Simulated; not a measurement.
**BiTe5 and its competing phases**

Level of theory: DFT PBE, scalar-relativistic, plane waves, PAW. All cells share a 420 eV cutoff and Γ-centred k meshes spaced at most about 0.3 Å⁻¹ (about 0.25 or finer for metals, 2π included). No spin polarisation.

The zero of energy is the elements' standard structures at the same level; no fitted shifts are applied.

All energies are static (0 K, no zero-point motion). Weakly bound directions are ill-defined at this level, which has no dispersion term (Bi2Te3 R-3m). These runs have no spin–orbit coupling, which can matter for Bi and Te. In BiTe5 P4/mmm an odd number of electrons in the primitive cell allows no gap without spin; a larger cell or a magnetic state could open one. The reference form of Te is held partly by dispersion forces, which this level lacks.

The competitors are the elements and 6 reference phases of this chemical system (from databases or known types: Bi2Te, Bi2Te3, Bi4Te3, Bi8Te9, BiTe, BiTe3), relaxed at the same level; other known phases may be missing.

The candidate was reached from: Hf5Pb type (P4/mmm).

```
CELL_PARAMETERS angstrom
3.90195 0.00000 0.00000
0.00000 3.90195 0.00000
0.00000 0.00000 11.59993
ATOMIC_POSITIONS crystal
Bi 0.50000 0.50000 0.00000
Te 0.50000 0.50000 0.34393
Te 0.50000 0.50000 0.65607
Te 0.00000 0.00000 0.16195
Te 0.00000 0.00000 0.83805
Te 0.00000 0.00000 0.50000
```

The lowest competing mixture at this composition:

```
 phase     space group   source  share of atoms  ΔE_f (eV/atom)
    Te               -  element          0.5833           0.000
Bi2Te3  R-3m (No. 166)      COD          0.4167          -0.241
```

**Question.** What are the hull's energy here, the candidate's formation energy and its margin?

**Answer.** The hull lies at -0.100 eV/atom, the weighted sum of the last column. The candidate has 0.226 eV/atom, which is 0.33 eV/atom above it. The candidate matches no cell in the subsets of the Crystallography Open Database and the Materials Project at hand. A phase this far over the hull is unlikely to be made.
